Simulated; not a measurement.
# Vacancy hop by nudged elastic band: Ga₃Pt₂

input.yaml:

```yaml
crystal:
  lattice:
    - [8.45851971, 9.9e-07, 0.0]
    - [-4.229258, 7.32529402, 0.0]
    - [0.0, 0.0, 5.181343]
  atoms:
    - { symbol: Pt, position: [0.16542646, 0.32766675, 0.16588931] }
    - { symbol: Pt, position: [0.33613206, 0.16589293, 0.84216282] }
    - { symbol: Ga, position: [0.00106142, 0.00108994, -0.00146144] }
    - { symbol: Ga, position: [0.17039262, 0.33639675, 0.63210513] }
    - { symbol: Ga, position: [0.33444682, 0.16591777, 0.3729158] }
    - { symbol: Pt, position: [0.16679567, 0.83149567, 0.15610362] }
    - { symbol: Pt, position: [0.33037719, 0.66519754, 0.8425226] }
    - { symbol: Ga, position: [0.00584639, 0.50079875, 0.00174923] }
    - { symbol: Ga, position: [0.16691182, 0.83499016, 0.63230025] }
    - { symbol: Ga, position: [0.33421139, 0.66848651, 0.37111517] }
    - { symbol: Pt, position: [0.83114508, 0.16597407, 0.84358722] }
    - { symbol: Ga, position: [0.50061515, 0.00117089, 0.00319431] }
    - { symbol: Ga, position: [0.66370139, 0.33491217, 0.63255642] }
    - { symbol: Ga, position: [0.83048971, 0.16647788, 0.36643114] }
    - { symbol: Pt, position: [0.67156101, 0.83757797, 0.15820914] }
    - { symbol: Pt, position: [0.83106296, 0.66652489, 0.83436172] }
    - { symbol: Ga, position: [0.50134034, 0.50365563, -0.00012643] }
    - { symbol: Ga, position: [0.66394916, 0.83390135, 0.6356866] }
    - { symbol: Ga, position: [0.83408883, 0.66779217, 0.36421374] }
kpoints:
  mp_grid: { grid: [2, 2, 3] }
magnetization:
  spin_polarized: false
scf:
  occupations: { method: fermi_dirac, width: 0.05 }
hamiltonian:
  pseudopotentials: { kind: paw }
  xc: pbe
basis:
  ecutwfc: 420
neb:
  images: 3
  relax_end_points: true
  climbing: true
  f_tol: 0.1
  max_iterations: 40
  order_check: false
  final_atoms:
    - { symbol: Pt, position: [0.16542646, 0.32766675, 0.16588931] }
    - { symbol: Pt, position: [0.66603929, 0.33305605, 1.16247743] }
    - { symbol: Ga, position: [0.00106142, 0.00108994, -0.00146144] }
    - { symbol: Ga, position: [0.17039262, 0.33639675, 0.63210513] }
    - { symbol: Ga, position: [0.33444682, 0.16591777, 0.3729158] }
    - { symbol: Pt, position: [0.16679567, 0.83149567, 0.15610362] }
    - { symbol: Pt, position: [0.33037719, 0.66519754, 0.8425226] }
    - { symbol: Ga, position: [0.00584639, 0.50079875, 0.00174923] }
    - { symbol: Ga, position: [0.16691182, 0.83499016, 0.63230025] }
    - { symbol: Ga, position: [0.33421139, 0.66848651, 0.37111517] }
    - { symbol: Pt, position: [0.83114508, 0.16597407, 0.84358722] }
    - { symbol: Ga, position: [0.50061515, 0.00117089, 0.00319431] }
    - { symbol: Ga, position: [0.66370139, 0.33491217, 0.63255642] }
    - { symbol: Ga, position: [0.83048971, 0.16647788, 0.36643114] }
    - { symbol: Pt, position: [0.67156101, 0.83757797, 0.15820914] }
    - { symbol: Pt, position: [0.83106296, 0.66652489, 0.83436172] }
    - { symbol: Ga, position: [0.50134034, 0.50365563, -0.00012643] }
    - { symbol: Ga, position: [0.66394916, 0.83390135, 0.6356866] }
    - { symbol: Ga, position: [0.83408883, 0.66779217, 0.36421374] }
```

The command:

```bash
dft run input.yaml --threads 4 --pin off --max-ram 8192MiB --backend cpu --events-out ev --progress --plain --runs-dir out
```

Origin of the cell: a database entry, scaled a little.

The cell is 2×2×1 cells of Ga3Pt2 with one Pt taken out; atom 2 (Pt) hops into the empty site, 2.93 Å away before the end points are relaxed. All atoms were shaken by about 0.02 Å first.

Output (shortened):

```
SCF iter   1: F=—  HF=-133066.709428 eV  Δρ=3.69e-3  dr2=6.68e-2  defer=62
SCF iter   2: F=—  HF=-133066.717124 eV  Δρ=2.85e-3  dr2=6.56e-2  defer=137
SCF iter   3: F=—  HF=-133066.701185 eV  Δρ=5.89e-4  dr2=1.91e-3  defer=137
[… 2 lines left out …]
SCF iter   6: F=—  HF=-133066.700418 eV  Δρ=1.53e-5  dr2=8.12e-7  defer=137
SCF iter   7: F=—  HF=-133066.700418 eV  Δρ=5.86e-6  dr2=1.34e-7
SCF iter   8: F=-133066.700418 eV  HF=-133066.700418 eV  Δρ=1.75e-6  dr2=8.90e-9
NEB iter   1: max|band force component| = 8.387e0 eV/Å  barrier→ = 5.5517 eV  barrier← = 5.5517 eV  Δτ_max = 0.2000 Å  (44 SCF iters)
NEB iter   2: max|band force component| = 1.766e0 eV/Å  barrier→ = 2.5238 eV  barrier← = 2.5238 eV  Δτ_max = 0.0706 Å  (28 SCF iters)
NEB iter   3: max|band force component| = 6.442e-1 eV/Å  barrier→ = 2.1765 eV  barrier← = 2.1765 eV  Δτ_max = 0.1032 Å  (24 SCF iters)
NEB iter   4: max|band force component| = 1.603e-1 eV/Å  barrier→ = 2.0221 eV  barrier← = 2.0221 eV  CI = image 2  Δτ_max = 0.0662 Å  (24 SCF iters)
NEB iter   5: max|band force component| = 8.215e-2 eV/Å  barrier→ = 1.9875 eV  barrier← = 1.9875 eV  CI = image 2  Δτ_max = 0.0273 Å  (23 SCF iters)
NEB iter   6: max|band force component| = 9.912e-2 eV/Å  barrier→ = 1.9818 eV  barrier← = 1.9818 eV  CI = image 2  Δτ_max = 0.0000 Å  (6 SCF iters)
--- NEB band (5 images, 6 band iterations, 149 SCF iterations, 47 more in tests of the images' electronic states and relaxations of end points) ---
  forward barrier  = 1.981761 eV
  backward barrier = 1.981768 eV
  lagrangian_above_aufbau_ev (what the smearing adds, to first order; not taken off the barriers): saddle image -0.005815 eV, end points -0.005286 and -0.005316 eV
  climbing image's point = of an order that was not read
  energies are F+E_penalty+E_count in eV, relative to image 0
  image     s (Å)  Δ vs image 0  max|band force component| (eV/Å)
      0    0.0000      0.000000                                 —
      1    0.8540      0.850686                          9.912e-2
  *   2    1.7197      1.981761                          4.055e-2
      3    2.5865      0.849449                          9.603e-2
      4    3.4414     -0.000007                                 —
```

The converged band:

| image | path over all atoms (Å) | ΔF (eV) | Pt x | y | z (Å) |
| --- | --- | --- | --- | --- | --- |
| 0 | 0.00 | 0.000 | 2.17 | 1.25 | 4.35 |
| 1 | 0.85 | 0.851 | 2.59 | 1.50 | 4.75 |
| 2 | 1.72 | 1.982 | 3.17 | 1.84 | 5.18 |
| 3 | 2.59 | 0.849 | 3.75 | 2.17 | 5.62 |
| 4 | 3.44 | 0.000 | 4.18 | 2.42 | 6.02 |

Highest image (2), forces in eV/Å:

```xyz
19
Lattice="8.459 0.000 0.000 -4.229 7.325 0.000 0.000 0.000 5.181" Properties=species:S:1:pos:R:3:forces:R:3 pbc="T T T" image=2
Pt    0.061    2.453    0.820   -0.009   -0.010    0.022
Pt    3.172    1.835    5.184   -0.001    0.000   -0.002
Ga    0.196    0.117   -0.194    0.007    0.004   -0.014
Ga   -0.021    2.366    3.351   -0.013   -0.001   -0.019
Ga    2.040    1.182    2.232   -0.003   -0.002   -0.014
Pt   -2.078    6.157    0.820   -0.013   -0.002    0.022
Pt   -0.194    4.775    4.217    0.015    0.009    0.016
Ga   -2.311    3.553    0.202   -0.007   -0.004    0.014
Ga   -2.194    6.130    3.351   -0.008   -0.011   -0.019
Ga    0.028    4.903    1.791   -0.008   -0.005   -0.031
Pt    6.282    1.217    4.369    0.008    0.013   -0.023
Ga    4.367   -0.236    0.004   -0.024    0.039   -0.001
Ga    4.305    2.489    2.957    0.003    0.002    0.014
Ga    6.365    1.303    1.838    0.014    0.003    0.018
Pt    2.308    6.220    0.970   -0.015   -0.009   -0.012
Pt    4.192    4.838    4.369    0.015    0.000   -0.023
Ga    1.976    3.906    0.004    0.023   -0.040   -0.001
Ga    2.087    6.092    3.397    0.006    0.003    0.036
Ga    4.308    4.866    1.838    0.010    0.010    0.018
```

Barrier of this path: 1.98 eV forwards, 1.98 eV backwards, after 6 band iterations.

Caveats: no moments, though an odd count or open d shells may carry them; no spin-orbit coupling, though heavy elements are present; the k mesh is coarse if the cell is a metal; a small cell with a neutral vacancy and no spin, whose shape can make like sites unlike; the cell is held at a rescaled volume, and strain moves barriers; the hop was drawn among near neighbours and need not be the easiest path; few images and a loose tolerance, and neither the top nor the ends were tested for their order.

Time: 11 min on 4 threads of Arm Neoverse N1, with other jobs on the host, peak memory 2.4 GiB, from the program's own first density.
